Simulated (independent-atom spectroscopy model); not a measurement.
## Ion backscattering of V₆CoNi

Material: V₆CoNi, density 7.085 g/cm³ (from a DFT-relaxed cell). Calculated for a thin film: kinematic factor at the mean atomic weight, Rutherford cross section in the laboratory frame with L'Ecuyer screening, area = atoms × cross section. Energy loss, isotope splitting and nuclear resonances are left out, resolution is ideal, and atoms about as light as the ion give no peak.

Conditions: 2.3 MeV ⁴He ions, scattering angle 170°.

```
energy (keV)  assignment  relative intensity  kinematic factor  cross section (b/sr)
        1683           V               100.0            0.7316                 0.518
        1754          Ni                24.8            0.7625                 0.770
        1756          Co                23.0            0.7634                 0.716
```

Q: How do the shares of the listed intensity compare with the atomic fractions?

A: V: 67.7 % of the intensity, 75.0 % of the atoms; Ni: 16.8 % of the intensity, 12.5 % of the atoms; Co: 15.6 % of the intensity, 12.5 % of the atoms. The Rutherford cross section grows roughly as Z².
